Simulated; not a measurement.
Relaxing an invented Zr3N2 structure

Computed with DFT PBE, scalar-relativistic, plane waves, PAW. Cutoff 420 eV, Gaussian smearing, Γ-centred meshes. Cell and atoms relax first on a coarse mesh and then on a finer one. In between, the cell is made exact in the group found at 0.06 Å. In metals the finer mesh still leaves noise of several meV/atom or more. The steps can't lower the symmetry of their start. No spin polarisation.

The guess for Zr3N2 was made by a generator: random cell by space group and Wyckoff sites (P6/mmm, No. 191). The dimensions are guesses.

```xyz
5
Lattice="4.8741 0.0000 0.0000 -2.4370 4.2211 0.0000 0.0000 0.0000 4.3115" Properties=species:S:1:pos:R:3 pbc="T T T"
Zr    0.0000    2.8141    0.0000
Zr    2.4370    1.4070    0.0000
Zr    0.0000    0.0000    2.1557
N     0.0000    2.8141    2.1557
N     2.4370    1.4070    2.1557
```

Formation energies are uncorrected and refer to the elements' standard structures at the same level (N₂ as a molecule).

Question: What does it relax into?

Answer: The symmetry stays P6/mmm (No. 191). The volume per atom shrinks by 7.7 %, from 17.7 to 16.4 Å³. The shortest distance goes from 2.16 Å (Zr–N) to 2.08 Å (Zr–N). Conventional cell: a = 4.771 Å, c = 4.156 Å. Around Zr on a site of symmetry -6m2 lie 2 N at 2.08 Å and 3 Zr at 2.75 Å; Zr on a site of symmetry 6/mmm is surrounded by 6 N at 2.75 Å; N has 2 Zr at 2.08 Å, 3 Zr at 2.75 Å and 3 N at 2.75 Å.

```
CELL_PARAMETERS angstrom
4.77090 0.00000 0.00000
-2.38545 4.13172 0.00000
0.00000 0.00000 4.15565
ATOMIC_POSITIONS crystal
Zr 0.33333 0.66667 0.00000
Zr 0.66667 0.33333 0.00000
Zr 0.00000 0.00000 0.50000
N 0.33333 0.66667 0.50000
N 0.66667 0.33333 0.50000
```

Question: Give its energy and gap.

Answer: The formation energy is −0.08 eV/atom and the gap on the 9×9×10 mesh of the 5-atom cell is 0 eV (a metal).

It lies below the elements, which doesn't yet make it stable against other compounds or structures.

The last run used Gaussian smearing of 0.10 eV. A structure relaxed within its symmetry needn't be a true minimum.

Wall times with 5 atoms in the input, where recorded: PBE single point, 2.7 s; PBE cell relaxation (2 runs), 15 to 52 s each. They ran on one thread of Arm Neoverse V2. Launch command: `dft run input.yaml --threads 1 --pin off --max-ram 2048MiB --backend cpu --events-out ev --progress --plain --runs-dir out`. Each time covers all that its run computed. The hosts were shared, so the times are rough. The program was a development build.
